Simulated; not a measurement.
Run record: ThCu$_{2}$P$_{2}$

We look at ThCu$_{2}$P$_{2}$: a measured crystal structure (space group P-3m1), with 5 atoms per cell. Source: COD entry 8103563; the sample's temperature and pressure aren't taken into account, and it need not be the stable phase.

All numbers below come from DFT, PBEsol+U, PAW, plane waves, scalar-relativistic in a development build ahead of 0.2.0.

Input:

```yaml
crystal:
  lattice:
    - [4.02799986, 0.0, 0.0]
    - [-2.01399993, 3.4883502, 0.0]
    - [0.0, 0.0, 6.469]
  atoms:
    - { symbol: P, position: [0.33333333, 0.66666667, 0.2645] }
    - { symbol: P, position: [0.66666667, 0.33333333, 0.7355] }
    - { symbol: Cu, position: [0.33333333, 0.66666667, 0.637], spin: 1.0 }
    - { symbol: Cu, position: [0.66666667, 0.33333333, 0.363], spin: 1.0 }
    - { symbol: Th, position: [0.0, 0.0, 0.0] }
magnetization:
  spin_polarized: true
hamiltonian:
  xc: pbesol
  pseudopotentials: { kind: paw }
  hubbard: { sites: [{ species: Cu, l: d, u_eff: 6.6 }] }
basis:
  ecutwfc: 420
kpoints:
  mp_grid: { grid: [7, 7, 4] }
scf:
  occupations: { method: gaussian, width: 0.1 }
  lower_state_search: "off"
output:
  forces: true
  stress: true
  write_density: true
  write_potential: true
  elf: true
  volumetric_format: npy
```

Launched as:
```sh
dft run input.yaml --threads 2 --pin off --max-ram 5120MiB --backend cpu --events-out ev --progress --plain --runs-dir out
```

Output (shortened):

```
P: projections on atomic orbitals take those of the free atom [Ne] 3s2 3p3, of charge +0.00 (hamiltonian.pseudopotentials.projection_atoms); the dataset's partial waves leave at most 1.0e-7 of an orbital's norm unspanned inside its sphere
Cu: projections on atomic orbitals take those of the free atom [Ne] 3s2 3p6 3d10 4s1, of charge +0.00 (hamiltonian.pseudopotentials.projection_atoms); the dataset's partial waves leave at most 2.0e-6 of an orbital's norm unspanned inside its sphere
Th: projections on atomic orbitals take those of the free atom [Xe 4f14 5d10] 5f0 6s2 6p6 6d2 7s2, of charge +0.00 (hamiltonian.pseudopotentials.projection_atoms); the dataset's partial waves leave at most 9.8e-5 of an orbital's norm unspanned inside its sphere
Pseudopotentials: kind: paw
Pseudopotential: P, paw, valence charge 5, recommended cutoff 420 eV (normal), P.paw
Pseudopotential: Cu, paw, valence charge 19, recommended cutoff 420 eV (normal), Cu.paw
Pseudopotential: Th, paw, valence charge 12, recommended cutoff 420 eV (normal), Th.paw
Functional definition: PBEsol
Crystal: 5 atoms, lattice volume = 90.896 Å³
Basis set: ecut = 420 eV, 1785 PW (Γ), exchange–correlation on 54×54×90 points (8 copies of the dense FFT grid, shifted against one another)
Bands: 38, of which v1, the nominal top of the filled ones, is band 30 counted from 1 (29 counted from 0)
Symmetry: 12 space group operations
Space group: P-3m1 (ITA 164), of the structure as read, at distance tolerance 4.5e-5 Å
Magnetic group: BNS 164.85 (UNI 1315), of the structure as read, at distance tolerance 4.5e-5 Å
k-points: 28 of 196
Non-local potential: P, projectors of the file, l = 0: 2, l = 1: 2, l = 2: 2
Non-local potential: Cu, projectors of the file, l = 0: 3, l = 1: 2, l = 2: 3, l = 3: 1
Non-local potential: Th, projectors of the file, l = 0: 3, l = 1: 2, l = 2: 2, l = 3: 3
PAW frozen core: P, regenerated for the run's functional, and the local potential with it (the file was generated under x = pbe(κ = 0.804, μ = 0.2195149727645171), c = pbe(β = 0.06672455060314922))
PAW frozen core: Cu, regenerated for the run's functional, and the local potential with it (the file was generated under x = pbe(κ = 0.804, μ = 0.2195149727645171), c = pbe(β = 0.06672455060314922))
PAW frozen core: Th, regenerated for the run's functional, and the local potential with it (the file was generated under x = pbe(κ = 0.804, μ = 0.2195149727645171), c = pbe(β = 0.06672455060314922))
Initial density: superposition of atomic densities (chi_scale 0.1, normalization cell, long waves kept (reshape's long-wave potential 0.03 eV rms))
Starting moments: Σ|m| = 2 μB on 2 of 5 sites
Initial wavefunctions: pseudopotential atomic-orbital guess
Functional: x = pbesol(κ = 0.804, μ = 0.12345679012345678), c = pbesol(β = 0.046)
SCF iter   1: F=—  HF=-27728.736764 eV  |F-HF|=—  |Δ(HF+E_count)|=         —  Δρ=3.00e-1 (↑2.30e-1 ↓3.00e-1)  dr2=3.19e2  dr2_m=1.23e0  M=3.007 μB ∫|m|=3.382 μB  β_m=1.00  ethr=3.10e-3  ⟨swp⟩=6.2  Hψ=8358  notcnv=0
preconditioner: auto → Kerker (q_TF=auto, 2.546 Å⁻¹)  [metal: Δε(μ)=0.002 eV  Ē_g=6.736 eV  σ=0.100 eV  W_gap=0.01  n_scr=22 (ndim 8)  ℏωp=25.2 eV  f_vac=0.000  D(μ)=12.55/eV (n_scr^D=196)]
spin=Collinear: Kerker preconditioning applied to the charge; magnetization (m = ρ↑ − ρ↓) channel mixes plain (no charge-response kernel on spin).
SCF iter   2: F=—  HF=-27724.611973 eV  |F-HF|=—  |Δ(HF+E_count)|=    4.12e0  Δρ=2.12e-1 (↑4.16e-2 ↓2.12e-1)  dr2=2.23e1  dr2_m=9.38e0  M=0.000 μB ∫|m|=0.225 μB  β_m=0.30  ethr=3.10e-3  ⟨swp⟩=4.7  Hψ=6735  notcnv=0  defer=53
preconditioner: auto → Resta (q_TF=auto, 2.546 Å⁻¹)  ε∞=6.4  [insulator: Δε(μ)=0.684 eV  Ē_g=10.876 eV  σ=0.100 eV  W_gap=1.00  n_scr=22 (ndim 8)  ℏωp=25.2 eV  f_vac=0.000  D(μ)=0.00/eV (n_scr^D=0)  ε∞_Penn≈6.4]
spin=Collinear: Resta preconditioning applied to the charge; magnetization (m = ρ↑ − ρ↓) channel mixes plain (no charge-response kernel on spin).
SCF iter   3: F=—  HF=-27715.951844 eV  |F-HF|=—  |Δ(HF+E_count)|=    8.66e0  Δρ=1.00e-1 (↑4.86e-2 ↓1.00e-1)  dr2=2.91e0  dr2_m=4.20e0  M=0.000 μB ∫|m|=0.335 μB  β_m=0.30  ethr=3.10e-3  ⟨swp⟩=3.0  Hψ=5617  notcnv=0  defer=137
SCF iter   4: F=—  HF=-27715.735253 eV  |F-HF|=—  |Δ(HF+E_count)|=   2.17e-1  Δρ=5.41e-2 (↑5.41e-2 ↓4.84e-2)  dr2=6.54e-1  dr2_m=2.10e0  M=0.001 μB ∫|m|=0.313 μB  β_m=0.30  ethr=3.10e-3  ⟨swp⟩=2.6  Hψ=4554  notcnv=0  defer=112
SCF iter   5: F=—  HF=-27715.979624 eV  |F-HF|=—  |Δ(HF+E_count)|=   2.44e-1  Δρ=4.85e-2 (↑2.74e-2 ↓4.85e-2)  dr2=3.08e-1  dr2_m=1.19e0  M=0.000 μB ∫|m|=0.198 μB  β_m=0.30  ethr=1.09e-3  ⟨swp⟩=3.4  Hψ=4232  notcnv=0  defer=111
Mixer restart at iter 5: flushing history
spin-set hold released at iteration 5 (site moments contracting): the magnetisation degrees of freedom join the quasi-Newton model from the next iteration; the mixer history was flushed
SCF iter   6: F=—  HF=-27716.063371 eV  |F-HF|=—  |Δ(HF+E_count)|=   8.37e-2  Δρ=3.06e-2 (↑2.45e-2 ↓3.06e-2)  dr2=4.57e-2  dr2_m=6.29e-1  M=0.000 μB ∫|m|=0.157 μB  β_m=0.62  ethr=5.14e-4  ⟨swp⟩=2.2  Hψ=3423  notcnv=0  defer=108
SCF iter   7: F=—  HF=-27716.320450 eV  |F-HF|=—  |Δ(HF+E_count)|=   2.57e-1  Δρ=1.99e-2 (↑1.02e-2 ↓1.99e-2)  dr2=5.36e-1  dr2_m=2.02e-2  M=0.000 μB ∫|m|=0.037 μB  β_m=0.48  ethr=7.61e-5  ⟨swp⟩=2.4  Hψ=4482  notcnv=0  defer=107
SCF iter   8: F=—  HF=-27716.168767 eV  |F-HF|=—  |Δ(HF+E_count)|=   1.52e-1  Δρ=1.22e-3 (↑1.22e-3 ↓5.65e-4)  dr2=1.89e-3  dr2_m=2.32e-4  M=-0.000 μB ∫|m|=0.019 μB  β_m=0.74  ethr=7.61e-5  ⟨swp⟩=2.2  Hψ=4380  notcnv=0  defer=107
SCF iter   9: F=—  HF=-27716.170091 eV  |F-HF|=—  |Δ(HF+E_count)|=   1.32e-3  Δρ=8.72e-4 (↑8.72e-4 ↓6.06e-4)  dr2=1.40e-3  dr2_m=2.21e-5  M=-0.000 μB ∫|m|=0.007 μB  β_m=0.87  ethr=3.15e-6  ⟨swp⟩=2.0  Hψ=3179  notcnv=0  defer=107
SCF iter  10: F=—  HF=-27716.170145 eV  |F-HF|=—  |Δ(HF+E_count)|=   5.42e-5  Δρ=1.49e-4 (↑1.44e-4 ↓1.49e-4)  dr2=8.33e-5  dr2_m=1.57e-7  M=0.000 μB ∫|m|=0.000 μB  β_m=0.77  ethr=2.33e-6  ⟨swp⟩=2.0  Hψ=2576  notcnv=0  defer=107
SCF iter  11: F=—  HF=-27716.170144 eV  |F-HF|=—  |Δ(HF+E_count)|=   1.12e-6  Δρ=9.60e-5 (↑9.60e-5 ↓8.46e-5)  dr2=2.49e-5  dr2_m=8.24e-8  M=0.000 μB ∫|m|=0.000 μB  β_m=0.89  ethr=1.39e-7  ⟨swp⟩=2.0  Hψ=3589  notcnv=0  defer=107
SCF iter  12: F=—  HF=-27716.170151 eV  |F-HF|=—  |Δ(HF+E_count)|=   6.96e-6  Δρ=2.93e-5 (↑2.76e-5 ↓2.93e-5)  dr2=5.54e-6  dr2_m=7.83e-9  M=0.000 μB ∫|m|=0.000 μB  β_m=0.94  ethr=4.14e-8  ⟨swp⟩=2.0  Hψ=2831  notcnv=0  defer=107
SCF iter  13: F=—  HF=-27716.170153 eV  |F-HF|=—  |Δ(HF+E_count)|=   1.61e-6  Δρ=1.20e-5 (↑6.53e-6 ↓1.20e-5)  dr2=2.75e-7  dr2_m=8.41e-9  M=0.000 μB ∫|m|=0.000 μB  β_m=0.97  ethr=9.24e-9  ⟨swp⟩=2.0  Hψ=2977  notcnv=0  defer=107
iter 14 did not close the SCF: its close was put off for a magnetic moment that had not settled (scf_convergence_deferred on its scf_iter line)
SCF iter  14: F=-27716.170153 eV  HF=-27716.170153 eV  |F-HF|=4.80e-10  |Δ(HF+E_count)|=   4.62e-8  Δρ=1.08e-6 (↑5.05e-7 ↓1.08e-6)  dr2=1.47e-9  dr2_m=2.66e-10  M=-0.000 μB ∫|m|=0.000 μB  β_m=0.99  ethr=1.67e-10  ⟨swp⟩=16.0  Hψ=15414  notcnv=0
SCF iter  15: F=-27716.170153 eV  HF=-27716.170153 eV  |F-HF|=3.27e-11  |Δ(HF+E_count)|=   1.20e-9  Δρ=1.53e-7 (↑1.53e-7 ↓1.52e-7)  dr2=3.86e-11  dr2_m=1.12e-11  M=0.000 μB ∫|m|=0.000 μB  ethr=2.44e-12  ⟨swp⟩=5.1  Hψ=11172  notcnv=0
WARN: the starting moments were not kept: the SCF closed with an absolute magnetisation of 7.1e-6 μB, where they sum to 2 μB in size (2 sites). That is at most 0.1 of that sum. Measured as dr2_m measures the in/out step, that magnetisation stands 3.1e-12 eV from none, at or under the dr2_threshold of 1.0e-7 eV: it is no larger than a step whose dr2_m would equal this threshold. The system may hold no moment; this SCF shows only that its start led to no more than that. [...]
SCF 1 converged in 15 iterations: F = -27716.170153 eV  dr2 = 3.86e-11
  greatest PAW one-centre occupation: 1.000 electrons in one spin orbital (limit 2), on the Cu atom at site 3 (counted from 0), in its partial waves of l = 0
SCF converged after 15 iterations
Magnetization: 0.0000 μB (30.0000 up, 30.0000 down)
Absolute magnetization: 0.0000 μB (∫|ρ↑−ρ↓|, with the PAW one-centre terms)
Spin contamination: 0.0000 ħ² per cell (⟨S²⟩ above its minimum at these occupations)
Per-site moments (μB) at R_I (Å): [(-1.1290e-6, 0.9940), (-1.1290e-6, 0.9940), (-1.5180e-7, 0.9940), (-1.5180e-7, 0.9940), (5.7271e-7, 1.1909)]
Free energy (F): -27716.170153 eV
Harris-Foulkes:  -27716.170153 eV  (|F-HF|=3.27e-11)
Internal energy: -27716.170146 eV  (E = F + TS)
E sigma→0 (E₀):  -27716.170150 eV
Entropy (-TS):   -0.000007 eV (-0.001 meV/atom)
Fermi energy:    12.681398 eV
--- Per-component energies (eV) ---
  E_band       = -870.886089
  E_kinetic    = 971.489742
  E_local      = -11791.875889  (includes V_loc(G=0)·N_el)
  E_nonlocal   = 1030.040467
  E_hartree    = 5252.164953
  E_xc         = -686.829506
  E_vxc        = -530.925207  (∫ρ·V_xc dr)
  E_hubbard    = 1.175441  (on-site DFT+U / exact-exchange correction)
  E_vhub       = -62.448257  (the Hubbard potential's part of the band-sum identity)
  E_paw        = -16250.999532  (= ΣΔE_a)
  E_vpaw       = -991.497584  (= ΣTr[D̂ρ^β])
  E_aug_tail   = 0.000483  (compensation charges beyond the density's cutoff)
  E_ewald      = -6241.978229
  E_core_change = 0.641925  (= ΣΔE_core)
  E_smearing   = -0.000007  (= −TS)
  E_closure    = -0.000000  (closes the sum)
  Σ components = -27716.170153   (vs F -27716.170153, Δ=0.00e0)
--- Forces (eV/Å), atoms counted from 1 ---
  atom   1  P      0.00000000    -0.00000000    -0.15794359
  atom   2  P      0.00000000     0.00000000     0.15794359
  atom   3  Cu    -0.00000000    -0.00000000    -0.13959311
  atom   4  Cu     0.00000000     0.00000000     0.13959311
  atom   5  Th     0.00000000     0.00000000     0.00000000
  max |Σ_I F_I| component: 3.70e-17 eV/Å
--- Stress (GPa, compression-positive) ---
       -1.691089       0.000000       0.000000
        0.000000      -1.691089       0.000000
        0.000000       0.000000      -1.547384
  P = ⅓ Tr σ = -1.6432 GPa (-16.432 kbar)
--- Band table (eV; the first three rows and the last of 56) ---
  k-point 0 ↑: bands = ["-98.5218", "-98.5210", "-56.1080", "-56.1027", "-56.0643", "-56.0643", "-56.0597", "-56.0597", "-26.6804", "-5.0991", "-4.3750", "-4.3750", "0.9797", "2.8868", "6.7675", "6.7675", "6.8855", "6.8855", "7.0543", "7.3816", "7.3816", "7.5225", "7.9209", "7.9209", "7.9549", "10.8615", "10.8615", "11.9533", "12.4541", "12.4541", "13.8715", "14.2806", "14.3578", "14.3578", "14.9647", "14.9647", "15.2939", "15.4606"]
  k-point 1 ↑: bands = ["-98.5218", "-98.5209", "-56.1080", "-56.1027", "-56.0642", "-56.0642", "-56.0597", "-56.0597", "-26.6802", "-5.1088", "-4.3748", "-4.3748", "1.2170", "2.5846", "6.6530", "6.7120", "6.7120", "6.9401", "6.9401", "7.4182", "7.4182", "7.7590", "7.8876", "7.8876", "8.4512", "10.9718", "10.9718", "11.4421", "12.1897", "12.1897", "13.7652", "14.3013", "14.3676", "14.3676", "14.9651", "14.9651", "15.2963", "15.7594"]
  k-point 2 ↑: bands = ["-98.5218", "-98.5209", "-56.1080", "-56.1027", "-56.0642", "-56.0642", "-56.0597", "-56.0597", "-26.6799", "-5.1184", "-4.3746", "-4.3746", "1.6802", "2.0569", "6.4785", "6.6737", "6.6737", "6.9815", "6.9815", "7.4532", "7.4532", "7.7713", "7.8520", "7.8520", "9.0691", "10.8647", "11.1352", "11.1352", "11.8952", "11.8952", "13.7142", "14.2018", "14.3448", "14.3448", "14.9788", "14.9788", "15.5246", "15.7594"]
  k-point 27 ↓: bands = ["-98.5219", "-98.5217", "-56.1061", "-56.1051", "-56.0650", "-56.0623", "-56.0613", "-56.0592", "-26.6413", "-5.1340", "-4.8918", "-4.7855", "2.2503", "2.6080", "6.8331", "6.9369", "7.1563", "7.1611", "7.3086", "7.3377", "7.4744", "7.7408", "7.9300", "8.0540", "8.5134", "8.8820", "9.4986", "10.5977", "10.6824", "11.1206", "13.6838", "13.8464", "14.4213", "14.8679", "14.8938", "15.1250", "15.4586", "16.2352"]
```

The program warns that the starting moments weren't kept.

The run took 14 s on 2 threads of Arm Neoverse V1, with other jobs on the host, peak memory 0.58 GiB.
